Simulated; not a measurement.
HfB$_{2}$ (MoSi2 or CaC2 type, space group No. 139) at seven volumes, PBEsol (plane waves, PAW), shape and atoms relaxed at each. One row is withheld.

```tsv
V (Å³/atom)	P (GPa)
10.806	17.81
11.162	11.03
11.519	5.15
11.875	0.00
12.231	?
12.587	-8.27
12.944	-11.58
```

Task: Fit the shown pressures and predict the withheld one.

Result: P = (3/2)B₀(x^(7/2) − x^(5/2))[1 + (3/4)(B′ − 4)(x − 1)] with x = (V₀/V)^(2/3). Least squares on the six rows gives V₀ = 11.877 Å³/atom, B₀ = 158 GPa, B′ = 3.72. At V = 12.231, x = 0.9806 and P = -4.39 GPa. The run itself gave -4.44 GPa.

Space group I4/mmm (MoSi2 or CaC2 type). A made-up cell: these elements were put on the sites of a structure type; neither database checked (COD, Materials Project) lists it. COD files the formula under space group No. 191, so this cell is another polymorph or a model. Whether it is the stable phase at ambient conditions was not checked. The cell was relaxed with PBEsol under the symmetry of its start; of distortions, only those at the zone centre were tested. No spin polarisation was allowed. Spin–orbit coupling is left out wherever it is not named.

Potentials: the earlier of the program's two PAW sets. The files were generated under PBE; for other functionals the program regenerates the frozen cores, and for LDA and PBEsol the local potential too.
